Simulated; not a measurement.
How far is this NaGaB from the hull?

The calculation used an electronic-structure code, DFT PBE, scalar-relativistic, plane waves, PAW. All cells share a 420 eV cutoff and Γ-centred k meshes spaced at most about 0.3 Å⁻¹ (about 0.25 or finer for metals, 2π included). No spin polarisation.

Formation energies are uncorrected and refer to the elements' standard structures at the same level.

These are static total energies at zero pressure.

The competitors are the elements and 7 reference phases of this chemical system (from databases or known types: Na2B29, Na3B20, Na3Ga, NaB15, NaGa, NaGa3, NaGa4), relaxed at the same level; some compounds that the Crystallography Open Database lists (Na7Ga13) aren't among them, so the margin is a lower bound.

The candidate was reached from: DyAgPb type (P6_3mc).

```cif
data_structure
_symmetry_space_group_name_H-M 'P6_3mc'
_symmetry_Int_Tables_number 186
_cell_length_a 3.6462
_cell_length_b 3.6462
_cell_length_c 10.1168
_cell_angle_alpha 90.000
_cell_angle_beta 90.000
_cell_angle_gamma 120.000
_cell_volume 116.48
loop_
_atom_site_label
_atom_site_type_symbol
_atom_site_symmetry_multiplicity
_atom_site_Wyckoff_symbol
_atom_site_fract_x
_atom_site_fract_y
_atom_site_fract_z
_atom_site_occupancy
Na1 Na 2 b 0.66667 0.33333 0.32500 1
Ga1 Ga 2 b 0.66667 0.33333 0.61113 1
B1 B 2 a 0.00000 0.00000 0.61537 1
```

**Question.** Into what would it decompose?

**Answer.** Its formation energy is 0.445 eV/atom. The lowest competing mixture at this composition is this:

```json
{"phase": "Na", "space group": "-", "source": "element", "share of atoms": "0.2000", "ΔE_f (eV/atom)": "-0.0014"}
{"phase": "Na3B20", "space group": "Cmmm (No. 65)", "source": "Materials Project", "share of atoms": "0.3833", "ΔE_f (eV/atom)": "-0.060"}
{"phase": "NaGa4", "space group": "I4/mmm (No. 139)", "source": "COD", "share of atoms": "0.4167", "ΔE_f (eV/atom)": "-0.146"}
```

The lowest database cell of Na (-0.0014) lies slightly below the reference, hence the non-zero entry.

The mixture lies at -0.084 eV/atom, and the candidate lies at least 0.53 eV/atom above it. The candidate matches no cell in the subsets of the Crystallography Open Database and the Materials Project at hand. A phase this far over the hull is unlikely to be made.
